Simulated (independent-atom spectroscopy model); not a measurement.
Simulated survey. Each area is atoms × Dirac-Hartree-Slater cross section × dipole angular factor (unpolarised light) × TPP-2M mean free path, with flat transmission and tabulated elemental binding energies, so there are no chemical shifts. The TPP-2M gap parameter is set to 0, which shortens the paths if the solid is an insulator. Listed are full shells bound by more than 14 eV, with kinetic energy above 150 eV and area above 1 % of the strongest (a doublet is listed only if both partners pass the cuts on binding and kinetic energy, and then whole if its stronger partner passes 1 %); Auger lines and the 2s levels of N, O and F are left out, and shallow levels are bands in real solids. Conditions: photon energy 1253.6 eV, 90° between source and analyser; density 3.943 g/cm³.

Question: Every element of the compound shows at least one peak. Which elements are present, and in what ratio?

```
binding energy (eV)  relative intensity
               21.1                 6.3
               37.5                 2.3
               49.3                 6.6
               88.6                11.5
              120.5                68.8
              224.6                25.2
              243.3                11.5
              319.2                10.0
              980.4               100.0
             1003.3                63.8
```

In this model the signal per atom, relative to the largest, is 1.00 for the peak at 980.4, 0.0577 for the peak at 88.6.

Answer: NdMg₂. Assignments: 21.1 Nd 5p, 37.5 Nd 5s, 49.3 Mg 2p, 88.6 Mg 2s, 120.5 Nd 4d, 224.6 Nd 4p3/2, 243.3 Nd 4p1/2, 319.2 Nd 4s, 980.4 Nd 3d5/2, 1003.3 Nd 3d3/2. Intensity over signal per atom gives Nd 100.0/1.00 ≈ 100, Mg 11.5/0.0577 ≈ 200, in the ratio 1 : 2.
